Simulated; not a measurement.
Values for one crystal, relaxed and computed with plane-wave PAW PBEsol; other levels are named.

```yaml
volume_per_atom: 24.98 Å³
band_gap: 0.19 eV (direct)
Hole effective mass, band 1 of 2 at the edge: 0.44 along x, 0.57 along z (mₑ)
conduction_band_minimum: at Γ
Pressure derivative B′: 4.5
valence_band_maximum: at Γ
Formation energy from the elements (no fitted shifts): -0.63 eV/atom
```

Which compound is it?
(A) AlAs, wurtzite
(B) Cd2TeSe, P3m1 (Cd on 1c, Cd on 1a, Te on 1a, Se on 1c)
(C) SrCd2As2, P-3m1 (Sr on 1a, Cd on 2d, As on 2d)
(D) Mg2ZnO3, P-3m1 (Mg on 2d, Zn on 1a, O on 2d, O on 1b)

C, SrCd2As2, P-3m1 (Sr on 1a, Cd on 2d, As on 2d)

The workflow started from a Materials Project entry (that database holds measured and hypothetical structures alike); the Crystallography Open Database copy checked does not list it. Its standing as an ambient phase is unchecked. Symmetry was held in the PBEsol relaxation; whether a distortion lowers the energy is not shown. The references are the lowest solids computed at this level, not always the standard phases. Scalar-relativistic: spin–orbit coupling is off unless named, which matters more the heavier the elements.

Potentials: the later of the program's two PAW sets.
